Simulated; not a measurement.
Does relaxation matter for the field gradients of K₂PtC₆N₆?

Start: a refined structure from the COD.

Space group P-31m (No. 162); a = 7.3928, c = 6.6613 Å, γ = 120.00°.

| site | Wyckoff | site symmetry | x | y | z |
| --- | --- | --- | --- | --- | --- |
| K | 2d | 3.2 | 0.3333 | 0.6667 | 0.5000 |
| Pt | 1a | -3.m | 0.0000 | 0.0000 | 0.0000 |
| C | 6k | ..m | 0.2222 | 0.2222 | 0.1748 |
| N | 6k | ..m | 0.3460 | 0.3460 | 0.2753 |

One atom of each set is listed.

Method: Kohn–Sham DFT, PBE, plane waves and PAW, scalar-relativistic, 420 eV cutoff, Γ-centred 5×5×5 k-points, Fermi–Dirac smearing 0.05 eV.

The largest force at the start is 3.6 eV/Å. Relaxing the ions at fixed cell moves them by 0.039 Å at most (atom 11, N) and 0.025 Å rms. End positions:

K (0.3333, 0.6667, 0.5000)
Pt (0.0000, 0.0000, 0.0000)
C (0.2230, 0.2230, 0.1740)
N (0.3513, 0.3513, 0.2751)

```csv
site,moved (Å),first shell before,first shell after,V_zz before (10²¹ V/m²),η before
K,0.000,6 N at 2.84 Å,6 N at 2.83 Å,0.83,0.00
Pt,0.000,6 C at 2.01 Å,6 C at 2.02 Å,-0.64,0.00
C,0.008,"1 N at 1.13 Å, 1 Pt at 2.01 Å, angle 179°","1 N at 1.16 Å, 1 Pt at 2.02 Å, angle 180°",-4.09,0.08
N,0.039,1 C at 1.13 Å,1 C at 1.16 Å,-7.87,0.00
```

(1) What are V_zz and η after the relaxation?

Answers

(1) 

```csv
site,V_zz after,η after,change of V_zz
K,0.75,0.00,-0.08
Pt,-0.48,0.00,+0.16
C,-3.97,0.08,+0.12
N,-7.23,0.00,+0.64
```

The largest change of V_zz is on N, from -7.87 to -7.23. In per cent, |V_zz| changes by -10 on K, -25 on Pt, -3 on C, -8 on N (all sites that start above 0.5). Forces this large mark an entry whose positions are poorly determined or wrongly transcribed.

Spin–orbit coupling is left out, which by the program's warning shifts gradients at and beside heavy atoms such as Pt by some per cent, and by up to a factor of two. The database entry as given showed forces above 3 eV/Å or a pressure above 30 GPa, though relaxing it moves no atom far.

Cost: of two timed runs behind this (inputs of 15 atoms), the shorter needed 40 s of wall time and the longer 98 s, on one thread of Arm Neoverse V1. Launch command: `dft run input.yaml --threads 1 --pin off --max-ram 3072MiB --backend cpu --events-out ev --progress --plain --runs-dir out`. The hosts were shared with other jobs. The program was a development build.
